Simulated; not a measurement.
From formation energies to a reaction energy: AlIn3N4

Computed with DFT PBE, scalar-relativistic, plane waves, PAW. Settings: cutoff 420 eV, Γ-centred meshes spaced at most about 0.3 Å⁻¹ (2π included), Gaussian smearing. No spin polarisation.

The zero of energy is the elements' standard structures at the same level (N₂ as a molecule); no fitted shifts are applied.

Temperature and zero-point effects are left out.

A trial structure of AlIn3N4 (reached from: Al and In ordered on rock salt sites; relaxed: space group I4/mmm (No. 139), a = 4.583 Å, c = 9.149 Å) has a formation energy of 0.092 eV/atom. At its composition the lowest mixture among the elements and 5 reference phases computed alike (others may be missing) consists of these:

```json
{"phase": "In (solid)", "source": "element", "ΔE_f (eV/atom)": "-0.002"}
{"phase": "N2 (gas)", "source": "element", "ΔE_f (eV/atom)": "0.000"}
{"phase": "AlN (P6_3mc)", "source": "COD", "ΔE_f (eV/atom)": "-1.368"}
```

The lowest database cell of In (-0.002) lies slightly below the reference, hence the non-zero entry.

Problem. Write the balanced decomposition and find its energy per atom, per formula unit and per mole of formula units.

Solution. Balancing Al, In and N gives 2 AlIn3N4 → 6 In + 3 N2 + 2 AlN. The left side holds 16 atoms, and the products take 6/16 (In), 6/16 (N2) and 4/16 (AlN) of them. The mixture therefore lies at 6/16 × (-0.002) + 6/16 × (0.000) + 4/16 × (-1.368) = -0.343 eV/atom. The reaction energy is -0.343 − (0.092) = -0.435 eV/atom. Times 8 atoms that is -3.480 eV per AlIn3N4, and times 96.485 it is -336 kJ per mole of AlIn3N4. Decomposition is downhill, so the trial structure is unstable against this mixture. Entropy of the gas would favour the products further at finite temperature.
